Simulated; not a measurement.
# How far is this Na2HgH4 from the hull?

The calculation used DFT PBE, scalar-relativistic, plane waves, PAW. Settings: cutoff 420 eV, Γ-centred meshes spaced at most about 0.3 Å⁻¹, and about 0.25 Å⁻¹ or finer for metals (2π included), Gaussian smearing. No spin polarisation.

Formation energies are uncorrected and refer to the elements' standard structures at the same level (H₂ as a molecule). The references include crystalline Hg.

Temperature and zero-point effects are left out. These runs have no spin–orbit coupling, which can matter for Hg. With hydrogen, zero-point motion can shift formation energies by some tens of meV/atom.

The competitors are the elements and 7 reference phases of this chemical system (from databases or known types: Na3Hg, Na3Hg2, Na8Hg3, NaH, NaHg, NaHg2, NaHg3), relaxed at the same level; other known phases may be missing.

The candidate was reached from: ZnGa2S4 type (P-42m).

```
Na Hg H
1.0
     5.30033    0.00000    0.00000
     0.00000    5.30033    0.00000
     0.00000    0.00000    4.43589
Na Hg H
2 1 4
Direct
  0.00000 0.50000 0.50000
  0.50000 0.00000 0.50000
  0.00000 0.00000 0.00000
  0.79500 0.79500 0.21961
  0.20500 0.20500 0.21961
  0.20500 0.79500 0.78039
  0.79500 0.20500 0.78039
```

The lowest competing mixture at this composition:

```csv
phase,space group,source,share of atoms,ΔE_f (eV/atom)
H₂ gas,-,element,0.3571,0.000
NaH,Fm-3m (No. 225),COD,0.4286,-0.196
NaHg2,P6/mmm (No. 191),COD,0.2143,-0.253
```

Problem. What are the hull's energy here, the candidate's formation energy and its margin?

Solution. The hull lies at -0.138 eV/atom, the weighted sum of the last column. The candidate has 0.009 eV/atom, which is 147 meV/atom above it. The candidate matches no cell in the subsets of the Crystallography Open Database and the Materials Project at hand. At finite temperature the entropy of the gas favours decomposition further.
